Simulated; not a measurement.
## Is this SnGe₅ stable against decomposition?

These are results of DFT PBE, scalar-relativistic, plane waves, PAW, not measurements. All cells share a 420 eV cutoff and Γ-centred k meshes spaced at most about 0.3 Å⁻¹ (about 0.25 or finer for metals, 2π included). No spin polarisation.

Energies over the elements count from the elements' standard structures at the same level, with no fitted energy shifts. The references include grey tin.

Temperature and zero-point effects are left out.

The competitors are the elements and 3 reference phases of this chemical system (from databases or known types: Sn3Ge, SnGe, SnGe2), relaxed at the same level; other known phases may be missing.

The candidate was reached from: random cell.

```yaml
crystal:
  lattice:
    - [7.72667, 0.00000, 0.00000]
    - [0.00000, 7.72667, 0.00000]
    - [0.00000, 0.00000, 2.73753]
  atoms:
    - { symbol: Sn, position: [0.00000, 0.00000, 0.50000] }
    - { symbol: Ge, position: [0.26283, 0.26283, 0.50000] }
    - { symbol: Ge, position: [0.73717, 0.73717, 0.50000] }
    - { symbol: Ge, position: [0.73717, 0.26283, 0.50000] }
    - { symbol: Ge, position: [0.26283, 0.73717, 0.50000] }
    - { symbol: Ge, position: [0.50000, 0.50000, 0.50000] }
```

Q: Into what would it decompose?

A: Its formation energy is 0.569 eV/atom. The lowest competing mixture at this composition is this:

```json
{"phase": "Sn", "space group": "-", "source": "element", "share of atoms": "0.1667", "ΔE_f (eV/atom)": "0.000"}
{"phase": "Ge", "space group": "-", "source": "element", "share of atoms": "0.8333", "ΔE_f (eV/atom)": "-0.0032"}
```

The lowest database cell of Ge (-0.0032) lies slightly below the reference, hence the non-zero entry.

The mixture lies at -0.003 eV/atom, and the candidate lies 0.57 eV/atom above it. The candidate matches no cell in the subsets of the Crystallography Open Database and the Materials Project at hand. A phase this far over the hull is unlikely to be made.
